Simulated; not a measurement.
An unnamed-code run. Input:

Unnamed-code input:
```yaml
crystal:
  lattice:
    - [5.8491070973, 2.0517736698, 0.0]
    - [-5.8491070973, 2.0517736698, 0.0]
    - [-1.6644008064, 0.0, 4.5401126637]
  atoms:
    - { symbol: In, position: [0.1125056608, 0.8874943392, 0.9589179715] }
    - { symbol: In, position: [0.8874943392, 0.1125056608, 0.0410820285] }
    - { symbol: Se, position: [0.3409289154, 0.6590710846, 0.3437291092] }
    - { symbol: Se, position: [0.6590710846, 0.3409289154, 0.6562708908] }
kpoints:
  mp_grid: { grid: [7, 7, 6] }
  band_path:
    path:
      - [[0.0, 0.0, 0.0], [0.2848966716, 0.2848966716, 0.0]]  # Γ-C
      - [[-0.2848966716, 0.7151033284, 0.0], [-0.5, 0.5, 0.0], [0.0, 0.0, 0.0], [-0.5, 0.5, 0.5], [-0.2558387871, 0.7441612129, 0.5]]  # C_2-Y_2-Γ-M_2-D
      - [[0.2558387871, 0.2558387871, 0.5], [0.0, 0.0, 0.5], [0.0, 0.0, 0.0]]  # D_2-A-Γ
      - [[0.0, 0.5, 0.5], [0.0, 0.0, 0.0], [0.0, 0.5, 0.0]]  # L_2-Γ-V_2
      - [VBM, CBM]
    npoints: 12
hamiltonian:
  xc: r2scan
  dispersion: d4
  pseudopotentials: { kind: paw }
scf:
  n_extra_bands: 8
  convergence: { dr2_threshold: 0.0000000001 }
  occupations: { method: fixed }
checkpoint: { write: static.run }
output:
  forces: true
  stress: true
  eigenvalues: true
  cutoff_correction: 700 eV
  dos:
    e_range: [-15.0, 12.0]
    de: 0.05
    nscf_kmesh: { grid: [11, 11, 9] }
    projected: { site_lists: { cell: [In, Se] } }
```

Output (shortened):

```
Pseudopotentials: kind: paw
Pseudopotential: In, paw, valence charge 13
Pseudopotential: Se, paw, valence charge 16
Functional definition: r2SCAN
Crystal: 4 atoms, lattice volume = 108.972 Å³
Basis set: ecut = 500 eV, 2779 PW (Γ), exchange–correlation on 192×192×144 points (64 copies of the dense FFT grid, shifted against one another)
Bands: 37, of which v1, the nominal top of the filled ones, is band 29 counted from 1 (28 counted from 0)
Symmetry: 4 space group operations
Space group: C2/m (ITA 12), of the structure as read, at distance tolerance 4.8e-5 Å
k-points: 88 of 294
PAW frozen core: In, regenerated for the run's functional
PAW frozen core: Se, regenerated for the run's functional
Initial wavefunctions: pseudopotential atomic-orbital guess
Eigensolver: davidson
Functional: x = r2scan, c = r2scan; τ floored in thin density (d = 2e-4 eV/Å³)
SCF iter   1: F=—  HF=-22182.948296 eV  |F-HF|=—  |Δ(HF+E_count)|=         —  Δρ=6.99e-3  dr2=4.35e-2  dr2_τ=1.40e-2  ethr=1.77e-3  ⟨swp⟩=5.0  Hψ=11369  notcnv=0  defer=516
all-band conjugate gradients solve this SCF's bands
preconditioner: auto → Resta (q_TF=auto, 2.456 Å⁻¹)
SCF iter   2: F=—  HF=-22182.961157 eV  |F-HF|=—  |Δ(HF+E_count)|=   1.29e-2  Δρ=2.87e-3  dr2=7.85e-3  dr2_τ=3.46e-4  ethr=7.50e-5  ⟨swp⟩=2.0  Hψ=5811  notcnv=0  defer=525
SCF iter   3: F=—  HF=-22182.961602 eV  |F-HF|=—  |Δ(HF+E_count)|=   4.46e-4  Δρ=8.43e-4  dr2=6.88e-4  dr2_τ=1.54e-5  ethr=1.35e-5  ⟨swp⟩=3.1  Hψ=4929  notcnv=0  defer=528
SCF iter   4: F=—  HF=-22182.961762 eV  |F-HF|=—  |Δ(HF+E_count)|=   1.59e-4  Δρ=2.14e-4  dr2=4.20e-5  dr2_τ=1.64e-6  ethr=1.19e-6  ⟨swp⟩=3.0  Hψ=5803  notcnv=0  defer=528
SCF iter   5: F=—  HF=-22182.961776 eV  |F-HF|=—  |Δ(HF+E_count)|=   1.45e-5  Δρ=6.27e-5  dr2=4.54e-6  dr2_τ=1.79e-7  ethr=7.23e-8  ⟨swp⟩=2.0  Hψ=5624  notcnv=0  defer=203
SCF iter   6: F=—  HF=-22182.961776 eV  |F-HF|=—  |Δ(HF+E_count)|=   8.63e-8  Δρ=1.51e-5  dr2=2.83e-7  dr2_τ=8.01e-9  ethr=7.82e-9  ⟨swp⟩=2.0  Hψ=4661  notcnv=0  defer=181
SCF iter   7: F=—  HF=-22182.961776 eV  |F-HF|=—  |Δ(HF+E_count)|=   2.53e-7  Δρ=3.50e-6  dr2=1.38e-8  dr2_τ=1.04e-9  ethr=4.87e-10  ⟨swp⟩=2.9  Hψ=5544  notcnv=0  defer=181
SCF iter   8: F=—  HF=-22182.961776 eV  |F-HF|=—  |Δ(HF+E_count)|=   7.06e-9  Δρ=1.04e-6  dr2=1.36e-9  dr2_τ=1.60e-10  ethr=2.38e-11  ⟨swp⟩=2.0  Hψ=4746  notcnv=0  defer=181
SCF iter   9: F=-22182.961776 eV  HF=-22182.961776 eV  |F-HF|=1.09e-11  |Δ(HF+E_count)|=  2.36e-10  Δρ=1.98e-7  dr2=4.91e-11  dr2_τ=5.11e-12  ethr=1.00e-12  ⟨swp⟩=9.8  Hψ=19592  notcnv=0
SCF 1 converged in 9 iterations: F = -22182.961776 eV  dr2 = 4.91e-11
NSCF: frozen V_eff on 68 k-points
NSCF: frozen V_eff on 68 k-points
NSCF: frozen V_eff on 68 k-points
NSCF: frozen V_eff on 68 k-points
NSCF: frozen V_eff on 67 k-points
NSCF: frozen V_eff on 24 k-points
NSCF: frozen V_eff on 20 k-points
NSCF: frozen V_eff on 25 k-points
NSCF: frozen V_eff on 19 k-points
NSCF: frozen V_eff on 9 k-points
NSCF: frozen V_eff on 5 k-points
NSCF: frozen V_eff on 6 k-points
NSCF: frozen V_eff on 5 k-points
NSCF: frozen V_eff on 6 k-points
NSCF: frozen V_eff on 10 k-points
NSCF: frozen V_eff on 5 k-points
NSCF: frozen V_eff on 10 k-points
NSCF: frozen V_eff on 4 k-points
NSCF: frozen V_eff on 9 k-points
NSCF: frozen V_eff on 2 k-points
NSCF: frozen V_eff on 125 k-points
NSCF: frozen V_eff on 300 k-points
SCF converged after 9 iterations
Free energy (F): -22182.961776 eV
Harris-Foulkes:  -22182.961776 eV  (|F-HF|=1.09e-11)
Internal energy: -22182.961776 eV  (E = F + TS)
E sigma→0 (E₀):  -22182.961776 eV
Estimated correction to a cutoff of 700 eV: -0.001545 eV
Fermi energy:    7.618100 eV
--- Per-component energies (eV) ---
  E_band       = -901.117699
  E_kinetic    = 722.921000
  E_local      = -7536.445869  (includes V_loc(G=0)·N_el)
  E_nonlocal   = -454.890719
  E_hartree    = 3489.337886
  E_xc         = -598.278980
  E_vxc        = -424.146445  (∫ρ·V_xc dr)
  E_paw        = -12219.179588  (= ΣΔE_a)
  E_vpaw       = -212.125324  (= ΣTr[D̂ρ^β])
  E_aug_tail   = -0.000397  (compensation charges beyond the density's cutoff)
  E_vtau       = 24.894121  (kinetic-family band-sum trace: ∫τ·v_τ [+ j·A + Jᵃ·Aᵃ] dr)
  E_ewald      = -5584.348778
  E_disp       = -0.477882  (pairwise vdW)
  E_core_change = -1.598449  (= ΣΔE_core)
  E_smearing   =  0.000000  (= −TS)
  E_closure    =  0.000000  (closes the sum)
  Σ components = -22182.961776   (vs F -22182.961776, Δ=0.00e0)
  [band-id]    e_kinetic+e_local+e_nonlocal+2·e_hartree+e_vxc+e_vpaw+e_augmentation_tail+e_vtau = -901.117862   (vs E_band -901.117699, Δ=-1.64e-4)
--- Forces (eV/Å), atoms counted from 1 ---
  atom   1  In     0.00065468     0.00000000    -0.00013639
  atom   2  In    -0.00065468     0.00000000     0.00013639
  atom   3  Se     0.00033647     0.00000000     0.00018429
  atom   4  Se    -0.00033647     0.00000000    -0.00018429
  max |Σ_I F_I| component: 1.08e-19 eV/Å
--- Stress (GPa, compression-positive) ---
       -0.000854       0.000000      -0.001006
        0.000000      -0.003584       0.000000
       -0.001007       0.000000       0.004272
  P = ⅓ Tr σ = -0.0001 GPa (-0.001 kbar)
  The stress holds the Pulay correction. Without it, at fixed plane waves, as pw.x and ABINIT print it: P = -0.0117 GPa
  The stress includes an estimate of the error left by incomplete SCF convergence (largest component 0.0000 GPa).
--- Band table (eV; the first three rows and the last of 88) ---
  k-point 0: bands = ["-40.2139", "-40.2134", "-40.2129", "-40.2125", "-40.1901", "-40.1896", "-40.1876", "-40.1872", "-40.1769", "-40.1769", "-7.5018", "-7.3832", "-7.1769", "-7.1503", "-7.1089", "-7.1080", "-7.0595", "-6.9906", "-6.9681", "-6.8074", "-6.1940", "-4.3017", "2.9965", "3.5115", "3.9373", "5.1717", "5.4088", "6.0233", "6.3012", "10.6849", "11.1195", "11.8354", "12.9004", "13.5226", "13.5534", "14.9912", "16.7033"]
  k-point 1: bands = ["-40.2139", "-40.2134", "-40.2129", "-40.2126", "-40.1900", "-40.1897", "-40.1876", "-40.1872", "-40.1769", "-40.1769", "-7.5062", "-7.3824", "-7.1780", "-7.1486", "-7.1107", "-7.1086", "-7.0587", "-6.9903", "-6.9672", "-6.8104", "-6.0758", "-4.4256", "2.5743", "3.3389", "4.0025", "5.4728", "5.6068", "6.3437", "6.6052", "10.2817", "10.3208", "12.2520", "12.4360", "13.4700", "14.5139", "15.1620", "16.2796"]
  k-point 2: bands = ["-40.2139", "-40.2134", "-40.2129", "-40.2126", "-40.1900", "-40.1897", "-40.1876", "-40.1872", "-40.1769", "-40.1768", "-7.5136", "-7.3811", "-7.1803", "-7.1446", "-7.1160", "-7.1072", "-7.0573", "-6.9897", "-6.9660", "-6.8162", "-5.7627", "-4.7515", "1.9855", "2.8780", "4.6747", "5.6289", "6.2884", "6.3990", "7.1430", "9.4728", "9.7861", "11.8797", "12.3059", "14.2835", "14.6198", "14.7301", "16.1319"]
  k-point 87: bands = ["-40.2141", "-40.2132", "-40.2131", "-40.2124", "-40.1900", "-40.1897", "-40.1876", "-40.1872", "-40.1769", "-40.1768", "-7.4844", "-7.3153", "-7.2395", "-7.2027", "-7.1335", "-7.1117", "-7.0672", "-7.0216", "-6.8906", "-6.8032", "-5.9071", "-4.6118", "1.5747", "3.5667", "4.5208", "5.1652", "6.6594", "6.6762", "7.4977", "9.1606", "10.9721", "11.6469", "12.5529", "13.0865", "14.3530", "14.6933", "15.8222"]
  band table: 37 of 37 bands, residual norms ≤ 1.0e-3 eV
```

Cost: around 110 core-seconds (rough) on shared cores.

The workflow started from a Materials Project entry (that database holds measured and hypothetical structures alike); the Crystallography Open Database copy checked does not list it. It is not the phase usual at ambient conditions (space group No. 194). The r²SCAN+D4 relaxation kept the symmetry of its start; whether a distortion lowers the energy is not shown. Scalar-relativistic: spin–orbit coupling is off unless named, which matters more the heavier the elements.

Potentials: the later of the program's two PAW sets.

The unnamed code is a plane-wave DFT program.
